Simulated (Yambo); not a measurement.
Yambo input for a free-standing WSe2 monolayer (symmetry P-6m2, slab cell 16.3 Å high) (a = b = 3.2866 Å, c = 16.3000 Å, α = β = 90.00°, γ = 120.00°), on PBE (stringent potentials; Quantum ESPRESSO, PseudoDojo norm-conserving, 104 Ry, scalar-relativistic) wavefunctions on a 24×24×1 mesh:

```
rim_cut
optics
chi
dipoles
kernel
RandQpts= 1000000
RandGvec= 2 Ry
CUTGeo= "slab z"
FFTGvecs= 30 Ry
Chimod= "HARTREE"
NGsBlkXd= 2 Ry
% QpntsRXd
 1 | 1 |
%
% BndsRnXd
 20 | 59 |
%
GrFnTpXd= "R"
% EnRngeXd
 0.0 | 20.0 | eV
%
% DmRngeXd
 0.2 | 0.2 | eV
%
CGrdSpXd= 50
ETStpsXd= 161
% LongDrXd
 1.0 | 0.0 | 0.0 |
%
```

First lines of the file o-*.alpha_q1_inv_rpa_dyson:

```
Polarizability  ( -<<X>> ) @ Q(1):   1.00000000     0.00000000     0.00000000    [q->0 direction]
#
# Polarizability units: length
#
# [ X ] Hartree size     :   67
# [GEN] GF Energies     : Perdew, Burke & Ernzerhof(X)+Perdew, Burke & Ernzerhof(C)
# [GEN] Green`s Function     : Retarded
#
# [GEN] Gauge     : Length
# [GEN] [r,Vnl] included     : yes
#
#    E[1] [eV]     Im(alpha)     Re(alpha)     Im(alpha_o)     Re(alpha_o)
#
     0.000000     0.41682E-11     13.48301     0.32485E-17     14.21811
     0.125000     0.061575     13.50175     0.067288     14.23856
     0.250000     0.124870     13.55845     0.136540     14.30048
     0.375000     0.191767     13.65464     0.209912     14.40558
     0.500000     0.264503     13.79297     0.289977     14.55690
     0.625000     0.345951     13.97748     0.380063     14.75908
     0.750000     0.440063     14.21399     0.484774     15.01878
     0.875000     0.552648     14.51070     0.610928     15.34544
     1.000000     0.692859     14.87910     0.769336     15.75236
     1.125000     0.876266     15.33527     0.978508     16.25820
     1.250000     1.131820     15.90106     1.273054     16.88836
     1.375000     1.518627     16.60095     1.723975     17.67104
     1.500000     2.161342     17.42953     2.481351     18.59725
     1.625000     3.234255     18.20782     3.752986     19.44530
     1.750000     4.631606     18.52546     5.391894     19.71453
     1.875000     5.590679     18.31036     6.470717     19.38614
     2.000000     6.241891     18.72203     7.272828     19.80046
     2.125000     7.352656     19.24236     8.617660     20.26558
     2.250000     8.695133     20.12250     10.31775     21.11714
     2.375000     11.53056     21.01269     13.86609     21.62787
     2.500000     15.40904     20.05413     18.19418     19.43752
     2.625000     18.56040     16.78342     20.53888     14.60884
     2.750000     19.04788     12.35340     19.20459     9.922318
     2.875000     17.20606     9.589542     16.37135     8.102213
     3.000000     15.40689     9.021747     14.47428     8.358060
     3.125000     14.96821     9.571848     14.21068     9.282932
     3.250000     15.96260     9.502619     15.21618     9.322135
     3.375000     16.74034     8.156597     15.84497     8.198937
     3.500000     16.65968     7.043663     15.73976     7.457633
     3.625000     16.93433     6.159308     16.17619     6.913616
     3.750000     17.24234     4.815084     16.72766     5.757042
```
(The file goes on to the top of the energy range; α is in bohr.) Convergence of the RPA response with its 24×24×1 mesh was not tested.

Spin-orbit coupling is not included.

Geometry relaxed with PBE+D3(BJ).
